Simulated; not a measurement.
How far is this Co₄W from the hull?

Method: DFT PBE, scalar-relativistic, plane waves, PAW. All cells share a 420 eV cutoff and Γ-centred k meshes spaced at most about 0.3 Å⁻¹ (about 0.25 or finer for metals, 2π included). Spin is collinear.

The zero of energy is the elements' standard structures at the same level; no fitted shifts are applied.

These are static total energies at zero pressure. These runs have no spin–orbit coupling, which can matter for W. Another magnetic order may lie lower.

The competitors are the elements and 3 reference phases of this chemical system (from databases or known types: Co3W, CoW, CoW3), relaxed at the same level; some compounds that the Crystallography Open Database lists (Co7W6) aren't among them, so the margin is a lower bound.

The candidate was reached from: Co and W ordered on bcc sites.

```cif
data_structure
_symmetry_space_group_name_H-M 'P 1'
_symmetry_Int_Tables_number 1
_cell_length_a 4.7519
_cell_length_b 4.7519
_cell_length_c 4.7519
_cell_angle_alpha 50.867
_cell_angle_beta 50.867
_cell_angle_gamma 50.867
_cell_volume 59.53
loop_
_atom_site_label
_atom_site_type_symbol
_atom_site_fract_x
_atom_site_fract_y
_atom_site_fract_z
_atom_site_occupancy
Co1 Co 0.59746 0.59746 0.59746 1
Co2 Co 0.19941 0.19941 0.19941 1
Co3 Co 0.80059 0.80059 0.80059 1
Co4 Co 0.40254 0.40254 0.40254 1
W1 W 0.00000 0.00000 0.00000 1
```

Question: Is it stable, and against what?

Answer: Not stable. Its formation energy is 0.166 eV/atom. The lowest competing mixture at this composition is this:

| phase | space group | source | share of atoms | ΔE_f (eV/atom) |
| --- | --- | --- | --- | --- |
| Co | - | element | 0.2000 | -0.0005 |
| Co3W | P6_3/mmc (No. 194) | COD | 0.8000 | -0.090 |

The lowest database cell of Co (-0.0005) lies slightly below the reference, hence the non-zero entry.

The mixture lies at -0.072 eV/atom, and the candidate lies at least 0.24 eV/atom above it. The candidate matches no cell in the subsets of the Crystallography Open Database and the Materials Project at hand. A phase this far over the hull is unlikely to be made. It carries parallel moments up to 1.3 μB, small opposite ones on other atoms.
